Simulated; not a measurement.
ZnCu$_{2}$GeS$_{4}$:
```yaml
crystal:
  lattice:
    - [-2.62760, 2.62760, 5.26417]
    - [2.62760, -2.62760, 5.26417]
    - [2.62760, 2.62760, -5.26417]
  atoms:
    - { symbol: Zn, position: [0.00000, 0.00000, 0.00000] }
    - { symbol: Cu, position: [0.25000, 0.75000, 0.50000] }
    - { symbol: Cu, position: [0.75000, 0.25000, 0.50000] }
    - { symbol: Ge, position: [0.50000, 0.50000, 0.00000] }
    - { symbol: S, position: [0.87283, 0.87283, 0.48808] }
    - { symbol: S, position: [0.12717, 0.61525, 0.00000] }
    - { symbol: S, position: [0.38475, 0.38475, 0.51192] }
    - { symbol: S, position: [0.61525, 0.12717, 0.00000] }
```

Relaxed with PBEsol.

Problem. Give charges and volumes of the independent atoms from Bader basins, PBEsol (plane waves, PAW).

Solution. 

```csv
atom,Bader charge (e),Bader volume (Å³)
Zn1,+0.85,13.5
Cu2,+0.46,13.7
Ge4,+1.23,13.9
S5,-0.75,22.6
```

Space group I-42m. The first step of the workflow began from a Materials Project structure, measured or hypothetical; the Crystallography Open Database copy checked does not list it. Whether it is the stable phase at ambient conditions was not checked. The cell was relaxed with PBEsol under the symmetry of its start; its stability against distortions is not shown here. No spin polarisation was allowed.

Potentials: the later of the program's two PAW sets.
